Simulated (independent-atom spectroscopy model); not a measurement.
# Ion backscattering of Dy₂CdSe₄

Material: Dy₂CdSe₄, density 6.216 g/cm³ (from a DFT-relaxed cell). Simulated ion backscattering from a thin film (Rutherford cross sections with L'Ecuyer screening, mean atomic weights, no energy loss or resonances); ideal resolution, and atoms about as light as the ion give no peak.

Conditions: 1 MeV ⁴He ions, scattering angle 170°.

| energy (keV) | assignment | relative intensity | kinematic factor | cross section (b/sr) |
| --- | --- | --- | --- | --- |
| 818 | Se | 53.7 | 0.8176 | 5.99 |
| 868 | Cd | 26.7 | 0.8681 | 11.9 |
| 907 | Dy | 100.0 | 0.9068 | 22.3 |

**Question.** How do the shares of the listed intensity compare with the atomic fractions?

**Answer.** Dy: 55.4 % of the intensity, 28.6 % of the atoms; Se: 29.8 % of the intensity, 57.1 % of the atoms; Cd: 14.8 % of the intensity, 14.3 % of the atoms. The Rutherford cross section grows roughly as Z².
